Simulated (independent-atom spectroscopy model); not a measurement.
Simulated ion backscattering from a thin film (Rutherford cross sections with L'Ecuyer screening, mean atomic weights, no energy loss or resonances); ideal resolution, and atoms about as light as the ion give no peak. Conditions: 2 MeV ⁷Li ions, scattering angle 170°.

Q: Which composition gives this spectrum?

```tsv
energy (keV)	relative intensity
1544	95.9
1693	100.0
```

In this model the signal per atom, relative to the largest, is 0.479 for the peak at 1544, 1.00 for the peak at 1693.

A. ErAg
B. ErAg₂
C. ErAg₃
D. Er₂Ag

A: B. Assignments: 1544 Ag, 1693 Er. Intensity over signal per atom gives Ag 95.9/0.479 ≈ 200, Er 100.0/1.00 ≈ 100, in the ratio 2 : 1.
